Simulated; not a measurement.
K2O:
```xyz
3
Lattice="0.0000 3.2390 3.2390 3.2390 0.0000 3.2390 3.2390 3.2390 0.0000" Properties=species:S:1:pos:R:3 pbc="T T T"
K      1.6195     1.6195     1.6195
K      4.8586     4.8586     4.8586
O      0.0000     0.0000     0.0000
```

Relaxed with PBE.

**Question.** Give the optical modes at the zone centre with their infrared and Raman activity from DFPT, the unnamed program at the PBE level (PAW).

**Answer.** Transverse frequencies, without the LO–TO term; a row sums one degenerate level.

```
ω (cm⁻¹)  degeneracy  IR ((D/Å)²/amu)  Raman (Å⁴/amu)  activity  symmetry
--------  ----------  ---------------  --------------  --------  --------
149                3             0.00               0    silent       T2g
186                3            20.57               0        IR       T1u
```

**Question.** How high does the top mode go among those that the LO–TO term moves?

**Answer.** 320 cm⁻¹ for q along x.

Space group Fm-3m (anti-fluorite). The PBE relaxation kept the symmetry of its start; phonons on a q-mesh show no instability.

Potentials: the later of the program's two PAW sets.
